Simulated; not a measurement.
An input:

Input:
```yaml
crystal:
  lattice:
    - [0.0, 3.310020328, 3.310020328]
    - [3.310020328, 0.0, 3.310020328]
    - [3.310020328, 3.310020328, 0.0]
  atoms:
    - { symbol: Cd, position: [0.0, 0.0, 0.0] }
    - { symbol: Te, position: [0.25, 0.25, 0.25] }
kpoints:
  mp_grid: { grid: [7, 7, 7] }
basis: { xc_grid: 2 }
hamiltonian:
  xc: pbe
  pseudopotentials: { kind: paw }
scf:
  occupations: { method: gaussian, width: 0.01 }
relax:
  f_tol: 0.01
  max_steps: 60
  cell: { stress_tol: 0.004 }
output: { eigenvalues: true }
```

Problem. How many symmetry operations and irreducible k-points will the run report?

Solution. 24 operations, 20 of 343 k-points.

Problem. With a cutoff of 420 eV, how many plane waves at Γ?

Solution. 1411.

It took roughly 9 core-seconds on shared server cores.

Space group F-43m (zinc blende). Symmetry was held in the PBE relaxation. Spin–orbit coupling is left out wherever it is not named.

Potentials: the later of the program's two PAW sets.

The program is a plane-wave DFT code.
